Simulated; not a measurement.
Values for one crystal, relaxed and computed with PBE in a plane-wave PAW code; other levels are named.

| Quantity | Value |
|---|---|
| Volume per atom | 19.25 Å³ |
| Electronic character | metallic (no gap) |
| Pressure derivative B′ | 4.1 |
| Bulk modulus (Birch–Murnaghan fit) | 668 kbar |
| Formation energy from the elements (no fitted shifts) | 0.15 eV/atom |
| Density of states at the Fermi level | 0.32 states/eV per atom (mean over ±0.08 eV) |
| Gap with spin–orbit coupling | none (metallic) |

Question: Which compound is it?
(A) GaSb, rock salt
(B) HfN, rock salt
(C) BeTe, rock salt
(D) TePd, Cmcm (Te on 4c, Pd on 4c)

Answer: C, BeTe, rock salt

Space group Fm-3m (rock salt). The start of the workflow was typed in or built on a structure type; neither database checked (COD, Materials Project) lists it. COD files the formula under space group No. 216, so this cell is another polymorph or a model. Its standing as an ambient phase is unchecked. The PBE relaxation kept the symmetry of its start; its stability against distortions is not shown here. Its formation energy is positive at this level, so the cell may be metastable or incomplete. The references are the lowest solids computed at this level, not always the standard phases. Spin–orbit coupling is left out wherever it is not named.

Potentials: the earlier of the program's two PAW sets.
